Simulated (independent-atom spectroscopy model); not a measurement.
Model calculation of the specular X-ray reflectivity by Parratt recursion with Névot-Croce roughness and Henke factors; no beam divergence or background; θ is the grazing angle of incidence, not 2θ. Photon energy 8047.8 eV (λ = 1.5406 Å).

Q: A film of La₂O₃ lies on SrTiO₃ (density 5.12 g/cm³, roughness 0.48 nm). What thickness, density and surface roughness give this curve?

| θ (°) | log₁₀ R |
| --- | --- |
| 0.09 | -0.04 |
| 0.13 | -0.06 |
| 0.17 | -0.08 |
| 0.21 | -0.11 |
| 0.25 | -0.15 |
| 0.29 | -0.23 |
| 0.33 | -0.48 |
| 0.37 | -0.94 |
| 0.41 | -1.29 |
| 0.45 | -1.46 |
| 0.49 | -1.76 |
| 0.53 | -2.03 |
| 0.57 | -2.10 |
| 0.61 | -2.22 |
| 0.65 | -2.47 |
| 0.69 | -2.69 |
| 0.73 | -2.71 |
| 0.77 | -2.77 |
| 0.81 | -2.98 |
| 0.85 | -3.23 |
| 0.89 | -3.28 |
| 0.93 | -3.26 |
| 0.97 | -3.39 |
| 1.01 | -3.66 |
| 1.05 | -3.82 |
| 1.09 | -3.77 |
| 1.13 | -3.79 |
| 1.17 | -4.00 |
| 1.21 | -4.29 |
| 1.25 | -4.32 |
| 1.29 | -4.23 |
| 1.33 | -4.32 |
| 1.37 | -4.61 |
| 1.41 | -4.87 |
| 1.45 | -4.77 |
| 1.49 | -4.71 |
| 1.53 | -4.87 |
| 1.57 | -5.25 |
| 1.61 | -5.41 |
| 1.65 | -5.22 |

A: The curve was made with thickness 23 nm, density 6.1 g/cm³ and roughness 0.75 nm. In a fit the fringe spacing fixes the thickness, the fringe contrast, and the critical angle where the film's is the higher one, the density, and the decay at high angle the roughness. Three successive clear minima on this grid, from 1.25° to 1.61°, give λ/(2Δsin θ) ≈ 25 nm without a refraction correction.
